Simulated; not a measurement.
The relaxed structure here is a generated cell of P: the first start was made by placing the elements on the sites of a structure type, and the end was not matched to a known phase here, so it may be hypothetical. Known forms of P include space group No. 64.

The end point of a relaxation of P. Method: r2SCAN (plane waves to 500 eV, PAW, scalar-relativistic).

```cif
data_P
_chemical_formula_sum 'P1'
_space_group_name_H-M_alt 'P 1'
_space_group_IT_number 1
_cell_length_a 2.64563
_cell_length_b 2.64563
_cell_length_c 2.41939
_cell_angle_alpha 90.000
_cell_angle_beta 90.000
_cell_angle_gamma 120.000
loop_
_space_group_symop_operation_xyz
  'x, y, z'
loop_
_atom_site_label
_atom_site_type_symbol
_atom_site_fract_x
_atom_site_fract_y
_atom_site_fract_z
_atom_site_occupancy
P1 P 0.00000 0.00000 0.00000 1
```

Question: Determine the symmetry and give the standard cell with its independent sites.

Answer: Space group P6/mmm (No. 191); a = 2.646 Å, b = 2.646 Å, c = 2.419 Å, α = 90.00°, β = 90.00°, γ = 120.00°

```
atom  site  symmetry       x       y       z
----  ----  --------  ------  ------  ------
P       1a     6/mmm  0.0000  0.0000  0.0000
```

This is the AFLOW prototype A_hP1_191_a (A_f, as in Sn).

Question: Give the shortest distances between elements (the closest pairs, up to four, under 3.6 Å).

Answer: P–P 2.42 Å.

| Item | Value |
|---|---|
| Volume per atom | 14.67 Å³ |
| Band gap | zero (metallic) |

No spin polarisation in the result. The relaxed primitive cell holds an odd number of electrons. A magnetic state may lie lower.

The run could not lose the symmetry of its start: the end is stationary, and may be a saddle point rather than a minimum.
